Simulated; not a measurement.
An input:

Input:
```yaml
crystal:
  lattice:
    - [2.9261816062, 1.7205258851, 0.0]
    - [-2.9261816062, 1.7205258851, 0.0]
    - [-2.3010366733, 0.0, 3.7577351194]
  atoms:
    - { symbol: O, position: [0.9814540879, 0.0185459121, 0.8519066415], spin: 0.99 }
    - { symbol: O, position: [0.0185459121, 0.9814540879, 0.1480933585], spin: 0.99 }
kpoints:
  mp_grid: { grid: [10, 10, 7] }
  band_path:
    path:
      - [[0.0, 0.0, 0.0], [0.3688372569, 0.3688372569, 0.0]]  # Γ-C
      - [[-0.3688372569, 0.6311627431, 0.0], [-0.5, 0.5, 0.0], [0.0, 0.0, 0.0], [-0.5, 0.5, 0.5], [-0.2864116102, 0.7135883898, 0.5]]  # C_2-Y_2-Γ-M_2-D
      - [[0.2864116102, 0.2864116102, 0.5], [0.0, 0.0, 0.5], [0.0, 0.0, 0.0]]  # D_2-A-Γ
      - [[0.0, 0.5, 0.5], [0.0, 0.0, 0.0], [0.0, 0.5, 0.0]]  # L_2-Γ-V_2
      - [VBM, CBM]
    npoints: 12
hamiltonian:
  xc: r2scan
  pseudopotentials: { kind: paw }
magnetization: { spin_polarized: true }
scf:
  n_extra_bands: 9
  convergence: { dr2_threshold: 0.0000000001 }
  occupations: { method: gaussian, width: 0.02 }
checkpoint: { write: static.run }
output:
  forces: true
  stress: true
  eigenvalues: true
  cutoff_correction: 700 eV
  dos:
    e_range: [-15.0, 12.0]
    de: 0.05
    nscf_kmesh: { grid: [15, 15, 11] }
    projected: { site_lists: { cell: [O] } }
```

Problem. How many symmetry operations and irreducible k-points will the run report?

Solution. 4 operations, 196 of 700 k-points.

Problem. With a cutoff of 500 eV, how many plane waves at Γ?

Solution. 969.

It took roughly 70 core-seconds on shared server cores.

Space group C2/m (α-O2). The r²SCAN relaxation kept the symmetry of its start. The final state is ferromagnetic, chosen from 5 collinear starts compared on coarse meshes (ties went to the first, and starts can fall back to one state), not a proven ground state. Textbook magnetic order: antiferromagnetic. The substance is a gas or liquid at ambient conditions; this is its low-temperature solid. Other orbital occupations within this spin state were not tried. No Hubbard U is applied. A crystal of weakly bound units computed without a dispersion correction: the cell and the soft elastic constants depend strongly on that.

Potentials: the later of the program's two PAW sets.

The program is a plane-wave DFT code.
